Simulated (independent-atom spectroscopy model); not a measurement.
X-ray reflectivity of Ru / C / TaN / SiC

Model calculation of the specular X-ray reflectivity by Parratt recursion with Névot-Croce roughness and Henke factors; no beam divergence or background; θ is the grazing angle of incidence, not 2θ. Photon energy 8047.8 eV; layers from the top.

```
layer  density (g/cm³)  thickness (nm)  roughness of its top (nm)
   Ru            10.63            11.7                       0.92
    C             2.16            33.1                       0.79
  TaN            14.08            5.74                       0.93
  SiC             3.21       substrate                       0.44
```

(θ (°), log₁₀ R): (0.070, -0.01), (0.090, -0.01), (0.110, -0.02), (0.130, -0.02), (0.150, -0.03), (0.170, -0.03), (0.190, -0.03), (0.210, -0.04), (0.230, -0.04), (0.250, -0.05), (0.270, -0.05), (0.290, -0.07), (0.310, -0.08), (0.330, -0.08), (0.350, -0.09), (0.370, -0.12), (0.390, -0.28), (0.410, -0.14), (0.430, -0.18), (0.450, -0.30), (0.470, -0.89), (0.490, -0.42), (0.510, -0.44), (0.530, -0.84), (0.550, -1.86), (0.570, -1.02), (0.590, -1.11), (0.610, -1.75), (0.630, -1.20), (0.650, -0.98), (0.670, -1.22), (0.690, -2.41), (0.710, -1.78), (0.730, -1.32), (0.750, -1.41), (0.770, -1.96), (0.790, -3.33), (0.810, -2.31), (0.830, -2.27), (0.850, -2.88)

The reflectivity stays below one half from 0.47° on. Away from its ends the grid shows 6 minima deeper than 0.02 in log₁₀ R, and log₁₀ R is -2.9 at 0.85°.
